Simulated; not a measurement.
In DFT-PBE+D3(BJ) with PAW potentials, Pr in the dhcp (α-La type) structure (P6_3/mmc) relaxes to a = 3.256 Å, c = 10.596 Å. Pr on 2a has 12 nearest neighbours from 3.25 Å (cuboctahedral); Pr on 2c has 12 nearest neighbours from 3.25 Å (anticuboctahedral).

Electronic character: metallic (no gap). The magnetic state found is ferromagnetic.

Symmetry was held in the PBE+D3(BJ) relaxation. Spin order of the final state: ferromagnetic, the only order run, not a proven ground state. The volume lies over 15 % below that of the usual cell of this phase: another minimum, or an error of the functional. The 4f shell is in the valence, and the state reached may lie above the lowest one. No Hubbard U is applied. The pairwise dispersion correction was not fitted to metals. Axis ratios of metals converge slowly with the k-mesh, so a and c are less sure than the volume. Scalar-relativistic: spin–orbit coupling is off unless named, which matters more the heavier the elements.

Potentials: the later of the program's two PAW sets.
